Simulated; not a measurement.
TaTe:
Space group Fm-3m (No. 225); a = 5.6223 Å, b = 5.6223 Å, c = 5.6223 Å, α = 90.00°, β = 90.00°, γ = 90.00°

```json
[
 {"atom": "Ta", "site": "4a", "symmetry": "m-3m", "x": "0.0000", "y": "0.0000", "z": "0.0000"},
 {"atom": "Te", "site": "4b", "symmetry": "m-3m", "x": "0.5000", "y": "0.5000", "z": "0.5000"}
]
```
(The calculation used a cell of 2 atoms; values per cell refer to that cell.)

Relaxed with PBEsol.

Task: Decompose the optical modes at the zone centre into irreducible representations, and say which are infrared and Raman allowed.

Result: Point group m-3m: Γ_opt = T1u. Infrared: T1u. Raman: none.

Task: Assign frequencies (DFPT, DFT-PBEsol with PAW potentials).

Result: T1u 117 cm⁻¹.

The start of the workflow was typed in or built on a structure type; neither database checked (COD, Materials Project) lists it. Its standing as an ambient phase is unchecked. Symmetry was held in the PBEsol relaxation. At this level the phase is mechanically unstable. No spin polarisation was allowed. Its formation energy is positive at this level. With an odd number of electrons in the cell and no spin polarisation, the count alone makes it a metal. As this level gives no gap, phonon frequencies hold no LO–TO term and depend on the k-mesh and smearing (Fermi–Dirac, 0.1 eV here). Scalar-relativistic: spin–orbit coupling is off unless named, which matters more the heavier the elements.

Potentials: the earlier of the program's two PAW sets. The files were generated under PBE; for other functionals the program regenerates the frozen cores, and for LDA and PBEsol the local potential too.
